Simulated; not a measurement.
Input file:

```yaml
crystal:
  lattice:
    - [-2.3218016282, 2.3218016282, 4.700687382]
    - [2.3218016282, -2.3218016282, 4.700687382]
    - [2.3218016282, 2.3218016282, -4.700687382]
  atoms:
    - { symbol: Na, position: [0.75, 0.25, 0.5] }
    - { symbol: Na, position: [0.25, 0.75, 0.5] }
    - { symbol: Na, position: [0.5, 0.5, 0.0] }
    - { symbol: B, position: [0.0, 0.0, 0.0] }
basis:
  ecutwfc: 420
kpoints:
  mp_grid: { grid: [12, 12, 12] }
hamiltonian:
  xc: pbe
scf:
  occupations: { method: gaussian, width: 0.1 }
output:
  forces: true
  stress: true
  eigenvalues: true
```

Command:
```bash
dft run input.yaml --threads 1 --pin off --max-ram 1331MiB --backend cpu --events-out ev --progress --plain --runs-dir out
```

Theory: DFT PBE, scalar-relativistic, plane waves, PAW.

From the run's log, abridged:

```
Pseudopotentials: kind: paw
Pseudopotential: Na, paw, valence charge 9, recommended cutoff 420 eV (normal)
Pseudopotential: B, paw, valence charge 3, recommended cutoff 420 eV (normal)
Functional definition: PBE
Crystal: 4 atoms, lattice volume = 101.361 Å³
Basis set: ecut = 420 eV, 1991 PW (Γ), exchange–correlation on 80×80×80 points (8 copies of the dense FFT grid, shifted against one another)
Bands: 19, of which v1, the nominal top of the filled ones, is band 15 counted from 1 (14 counted from 0)
Symmetry: 16 space group operations
Space group: I4/mmm (ITA 139), of the structure as read, at distance tolerance 4.7e-5 Å
k-points: 163 of 1728
Initial density: superposition of atomic densities (neutral atoms: chi_scale 0, normalization atom), corrected by the library's trained network
Initial wavefunctions: pseudopotential atomic-orbital guess
Functional: x = pbe(κ = 0.804, μ = 0.21951497), c = pbe(β = 0.06672455)
SCF iter   1: F=—  HF=-4611.714555 eV  |F-HF|=—  |Δ(HF+E_count)|=         —  Δρ=1.33e-3  dr2=2.25e-3  ethr=1.77e-3  ⟨swp⟩=4.6  Hψ=12541  notcnv=0
SCF iter   2: F=—  HF=-4611.713571 eV  |F-HF|=—  |Δ(HF+E_count)|=   9.84e-4  Δρ=8.26e-4  dr2=1.09e-3  ethr=7.49e-6  ⟨swp⟩=2.7  Hψ=6769  notcnv=0
SCF iter   3: F=—  HF=-4611.713647 eV  |F-HF|=—  |Δ(HF+E_count)|=   7.61e-5  Δρ=3.97e-4  dr2=1.08e-4  ethr=3.62e-6  ⟨swp⟩=2.0  Hψ=5060  notcnv=0
SCF iter   4: F=—  HF=-4611.713598 eV  |F-HF|=—  |Δ(HF+E_count)|=   4.82e-5  Δρ=1.42e-4  dr2=3.80e-5  ethr=3.61e-7  ⟨swp⟩=2.0  Hψ=5044  notcnv=0
SCF iter   5: F=—  HF=-4611.713598 eV  |F-HF|=—  |Δ(HF+E_count)|=   2.98e-7  Δρ=1.12e-4  dr2=6.89e-6  ethr=1.27e-7  ⟨swp⟩=2.0  Hψ=5270  notcnv=0
SCF iter   6: F=—  HF=-4611.713594 eV  |F-HF|=—  |Δ(HF+E_count)|=   4.23e-6  Δρ=1.81e-5  dr2=1.85e-7  ethr=2.30e-8  ⟨swp⟩=2.0  Hψ=5499  notcnv=0
SCF iter   7: F=-4611.713594 eV  HF=-4611.713594 eV  |F-HF|=1.62e-8  |Δ(HF+E_count)|=   2.35e-8  Δρ=5.77e-6  dr2=2.87e-8  ethr=3.33e-10  ⟨swp⟩=4.2  Hψ=9277  notcnv=0
SCF 1 converged in 7 iterations: F = -4611.713594 eV  dr2 = 2.87e-8
SCF converged after 7 iterations
Free energy (F): -4611.713594 eV
Harris-Foulkes:  -4611.713594 eV  (|F-HF|=1.62e-8)
Internal energy: -4611.695781 eV  (E = F + TS)
E sigma→0 (E₀):  -4611.704687 eV
Entropy (-TS):   -0.017813 eV (-4.453 meV/atom)
Fermi energy:    2.499840 eV
--- Per-component energies (eV) ---
  E_band       = -695.635202
  E_kinetic    = 396.208935
  E_local      = -4187.611968  (includes V_loc(G=0)·N_el)
  E_nonlocal   = 360.013544
  E_hartree    = 1519.353865
  E_xc         = -143.475102
  E_vxc        = -181.036763  (∫ρ·V_xc dr)
  E_paw        = -867.677477  (= ΣΔE_a)
  E_vpaw       = -121.908199  (= ΣTr[D̂ρ^β])
  E_aug_tail   = -0.000084  (compensation charges beyond the density's cutoff)
  E_ewald      = -1688.507494
  E_smearing   = -0.017813  (= −TS)
--- Forces (eV/Å), atoms counted from 1 ---
  atom   1  Na     0.00000000     0.00000000     0.00000000
  atom   2  Na     0.00000000     0.00000000     0.00000000
  atom   3  Na     0.00000000     0.00000000     0.00000000
  atom   4  B      0.00000000     0.00000000     0.00000000
--- Stress (GPa, compression-positive) ---
       -1.855190       0.000000       0.000000
        0.000000      -1.855190       0.000000
        0.000000       0.000000      -2.472220
  P = ⅓ Tr σ = -2.0609 GPa (-20.609 kbar)
--- Band table (eV; the first three rows and the last of 163) ---
  k-point 0: bands = ["-50.1270", "-50.0658", "-50.0588", "-22.1129", "-22.0276", "-22.0276", "-22.0262", "-22.0262", "-21.9647", "-21.9647", "-21.9567", "-21.9542", "-3.3183", "2.4977", "2.8153", "3.4036", "3.4036", "6.2351", "7.0583"]
  k-point 1: bands = ["-50.1269", "-50.0656", "-50.0591", "-22.1130", "-22.0273", "-22.0271", "-22.0263", "-22.0232", "-21.9693", "-21.9649", "-21.9569", "-21.9533", "-3.2592", "2.2586", "2.8107", "3.2650", "3.6364", "5.8328", "6.8378"]
  k-point 2: bands = ["-50.1268", "-50.0650", "-50.0597", "-22.1136", "-22.0295", "-22.0267", "-22.0266", "-22.0113", "-21.9818", "-21.9651", "-21.9573", "-21.9512", "-3.0921", "1.8593", "2.7769", "2.9437", "4.0330", "5.4255", "6.2320"]
  k-point 162: bands = ["-50.1266", "-50.0662", "-50.0588", "-22.1021", "-22.0496", "-22.0496", "-22.0006", "-22.0006", "-21.9698", "-21.9683", "-21.9683", "-21.9529", "-2.8445", "0.2257", "3.1079", "3.1079", "4.0489", "6.1733", "6.6170"]
```

The run converged.

The PBE single point behind this (4 atoms in its input) took 26 s of wall time on one thread (processor not recorded). The program was a development build.
